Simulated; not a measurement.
Simulated. Plane-wave DFT: natural occupations of the f shells on orthogonalised atomic orbitals at the end of the run, rising, by spin; atoms or cell relaxed as the task says.

```
cell
1.0
     0.0000   -4.3242    4.3242
     0.0000    4.3242    4.3242
    -8.6484    0.0000    0.0000
La Gd Mg
1 3 8
Direct
  0.0044 0.5048 0.2478
  0.5021 0.0002 0.7498
  0.0028 0.0011 0.4975
  0.5050 0.5046 0.9961
  0.0052 0.2479 0.8741
  0.4999 0.7504 0.3719
  0.0006 0.7551 0.8751
  0.5013 0.2493 0.3723
  0.2498 0.5011 0.6231
  0.7488 0.0055 0.1270
  0.7533 0.5000 0.6284
  0.2553 0.9974 0.1209
```

Starting moments (μB): Gd number 1 7, Gd number 2 7, Gd number 3 7; others 0.

| quantity | value |
| --- | --- |
| cell charge | 0 e |
| spin | collinear |
| scf start | atoms |
| lower state search | off |
| functional | PBE |
| wave cutoff | 420 eV |
| k mesh | 4, 4, 4 |
| k shift | 0, 0, 0 mesh steps |
| gaussian smearing | 0.05 eV |
| task | relax cell and atoms |

Results:

```csv
shell atom,shell element,shell spin,shell occupation 1 (e),shell occupation 2 (e),shell occupation 3 (e),shell occupation 4 (e),shell occupation 5 (e),shell occupation 6 (e),shell occupation 7 (e)
2,Gd,up,1,1,1,1,1,1,1
2,Gd,down,0,0.01,0.01,0.01,0.02,0.03,0.03
3,Gd,up,1,1,1,1,1,1,1
3,Gd,down,0.01,0.01,0.01,0.01,0.03,0.03,0.03
4,Gd,up,1,1,1,1,1,1,1
4,Gd,down,0.01,0.01,0.01,0.01,0.03,0.03,0.03
```

Caveats: Gd without a U keeps its half-filled shell, but its 4f levels lie too near the Fermi level; occupations loosely converged; open f or d shells may hold a state above the lowest.

The PBE cell relaxation behind this (12 atoms in its input) took 4 min (wall time) on 8 threads of Arm Neoverse V1, with a peak memory of 2.6 GiB. The command was `dft run input.yaml --threads 8 --pin off --max-ram 14336MiB --backend cpu --events-out ev --progress --plain --runs-dir out`. The host was shared, and the program was a development build.
